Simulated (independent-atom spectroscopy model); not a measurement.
X-ray reflectivity of Hf / Nb₂O₅ / CaF₂ / GaAs

Calculated: specular X-ray reflectivity by Parratt recursion with Névot-Croce roughness and Henke factors; no beam divergence or background; θ is the grazing angle of incidence, not 2θ. Photon energy 10000 eV; layers from the top.

```
layer  density (g/cm³)  thickness (nm)  roughness of its top (nm)
   Hf            11.89              19                       0.29
Nb₂O₅             4.42            26.2                       0.61
 CaF₂             2.99            4.68                        0.8
 GaAs             5.32       substrate                        0.8
```

```tsv
θ (°)	log₁₀ R
0.07	-0.03
0.09	-0.04
0.11	-0.05
0.13	-0.06
0.15	-0.07
0.17	-0.08
0.19	-0.09
0.21	-0.11
0.23	-0.13
0.25	-0.15
0.27	-0.18
0.29	-0.22
0.31	-0.28
0.33	-0.38
0.35	-0.54
0.37	-0.85
0.39	-1.06
0.41	-1.13
0.43	-1.15
0.45	-1.18
0.47	-1.47
0.49	-1.81
0.51	-1.85
0.53	-1.93
0.55	-1.81
0.57	-1.70
0.59	-1.82
0.61	-2.06
0.63	-2.23
0.65	-2.46
0.67	-2.61
0.69	-2.39
0.71	-2.28
0.73	-2.29
0.75	-2.33
0.77	-2.46
0.79	-2.70
0.81	-2.93
0.83	-3.01
0.85	-2.95
```

The reflectivity stays below one half from 0.33° on. Away from its ends the grid shows 3 minima deeper than 0.02 in log₁₀ R, and log₁₀ R is -3.0 at 0.85°. Above the critical angle this step would barely resolve the fastest fringes.
